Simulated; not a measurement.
Calculated with an electronic-structure code: TaGa₂, settings compared

The command:

```bash
dft run input.yaml --threads 1 --pin off --max-ram 2560MiB --backend cpu --events-out ev --progress --plain --runs-dir out
```

The input file (plane waves):

```yaml
crystal:
  lattice:
    - [3.782847, 0.0, 0.0]
    - [-1.891423, 3.276046, 0.0]
    - [0.0, 0.0, 4.012669]
  atoms:
    - { symbol: Ta, position: [0.0, 0.0, 0.0] }
    - { symbol: Ga, position: [0.3333, 0.6667, 0.5] }
    - { symbol: Ga, position: [0.6666, 0.3333, 0.5] }
  symmetry: { tolerance: 0.0003 }
kpoints:
  mp_grid: { grid: [6, 6, 5], shift: [0, 0, 0] }
magnetization:
  spin_polarized: false
scf:
  occupations: { method: gaussian, width: 0.0127 }
hamiltonian:
  pseudopotentials: { kind: paw }
  xc: pbe
basis:
  ecutwfc: 420
output:
  forces: true
  stress: true
  eigenvalues: true
```

Origin of the cell: a known structure type with other elements, at an estimated volume, so it need not be a known compound.

Output of this run (shortened):

```
Warning: the atoms were moved onto the symmetric positions of the space group found under crystal.symmetry.tolerance 3.0e-4 (fractional; no operation is sought that the atoms, as they stand i […]
Pseudopotentials: kind: paw
Pseudopotential: Ta, paw, valence charge 13, recommended cutoff 420 eV (normal), Ta.paw
Pseudopotential: Ga, paw, valence charge 13, recommended cutoff 420 eV (normal), Ga.paw
Functional definition: PBE
  exchange = pbe_x(kappa = kappa, mu = beta*pi^2/3)
  correlation = pbe_c(beta = beta)
Crystal: 3 atoms, lattice volume = 49.728 Å³
Basis set: ecut = 420 eV, 985 PW (Γ), exchange–correlation on 54×54×54 points (8 copies of the dense FFT grid, shifted against one another)
Bands: 24, of which v1, the nominal top of the filled ones, is band 20 counted from 1 (19 counted from 0)
Symmetry: 24 space group operations
Space group: P6/mmm (ITA 191), of the structure as read, at distance tolerance 1.1e-3 Å
[… 5 lines left out …]
Initial density: superposition of atomic densities (neutral atoms: chi_scale 0, normalization atom), corrected by the library's trained network
Functional: x = pbe(κ = 0.804, μ = 0.219515), c = pbe(β = 0.066725)
SCF iter   1: F=—  HF=-17496.424401 eV  Δρ=2.28e-3  dr2=2.69e-3
SCF iter   2: F=—  HF=-17496.425328 eV  Δρ=1.32e-3  dr2=1.02e-3  defer=4
SCF iter   3: F=—  HF=-17496.425250 eV  Δρ=2.79e-4  dr2=5.49e-5  defer=4
SCF iter   4: F=—  HF=-17496.425249 eV  Δρ=1.72e-4  dr2=9.50e-6  defer=4
SCF iter   5: F=—  HF=-17496.425242 eV  Δρ=5.17e-5  dr2=8.02e-7  defer=4
SCF iter   6: F=-17496.425242 eV  HF=-17496.425242 eV  Δρ=1.31e-5  dr2=5.65e-8
SCF 1 converged in 6 iterations: F = -17496.425242 eV  dr2 = 5.65e-8
SCF converged after 6 iterations
Free energy (F): -17496.425242 eV
Harris-Foulkes:  -17496.425242 eV  (|F-HF|=1.58e-8)
Internal energy: -17496.424454 eV  (E = F + TS)
E sigma→0 (E₀):  -17496.424848 eV
Entropy (-TS):   -0.000788 eV (-0.263 meV/atom)
Fermi energy:    15.569416 eV
--- Per-component energies (eV) ---
  E_band       = -121.480600
  E_kinetic    = 601.116264
  E_local      = -4180.926209  (includes V_loc(G=0)·N_el)
  E_nonlocal   = 858.871017
  E_hartree    = 1923.627152
  E_xc         = -359.662640
  E_vxc        = -324.080141  (∫ρ·V_xc dr)
  E_paw        = -12367.542645  (= ΣΔE_a)
  E_vpaw       = -923.724936  (= ΣTr[D̂ρ^β])
  E_aug_tail   = -0.000126  (compensation charges beyond the density's cutoff)
  E_ewald      = -3971.907268
  E_smearing   = -0.000788  (= −TS)
  Σ components = -17496.425242   (vs F -17496.425242, Δ=0.00e0)
--- Forces (eV/Å), atoms counted from 1 ---
  atom   1  Ta    -0.000000     0.000000     0.000000
  atom   2  Ga    -0.000000     0.000000    -0.000000
  atom   3  Ga     0.000000    -0.000000     0.000000
  max |Σ_I F_I| component: 1.85e-17 eV/Å
--- Stress (GPa, compression-positive) ---
       21.176941       0.000000      -0.000000
        0.000000      21.176941      -0.000000
       -0.000000      -0.000000     -16.817255
  P = ⅓ Tr σ = 8.5122 GPa (85.122 kbar)
```

The same input was run again with these changes:

1. `scf.mixing.algorithm` default → broyden; `scf.mixing.beta` default → 0.3; `scf.mixing.ndim` default → 8; `crystal.symmetry` { tolerance: 0.0003 } → { detect: false }
2. `scf.eigensolver.kind` default → davidson; `basis.ecutwfc` 420 → "58.8 Ry"
3. `hamiltonian.hubbard` default → { sites: [{ species: Ta, l: d, u_eff: 2.0 }], double_counting: fll }
4. `total_charge` default → -4; `scf.max_iter` default → 50

```tsv
run	end	SCF iterations	P (GPa)	max force component (eV/Å)	moment (μB)	ΔE(σ→0) (meV/atom)
base	converged	6	8.51	0.000	–	0
1	converged	8	8.51	0.005	–	0.00
2	converged	7	8.51	0.000	–	-1.38
3	converged	8	9.18	0.000	–	–
4	converged	13	–	0.000	–	–
```

Energies are compared only where functional, datasets, charge and starting cell are the same.

Not properties of the system: run 4 (a charge that the system can't hold).

Caveats of the base run: no moments, though an odd count or open d shells may carry them; no spin-orbit coupling, though heavy elements are present; the k mesh is coarse if the cell is a metal.

Run 4: charged cell with a uniform background, whose pressure depends on convention.

Time of the base run: 1.9 s of wall time on 1 CPU thread(s) of a shared host, from the program's own first density.
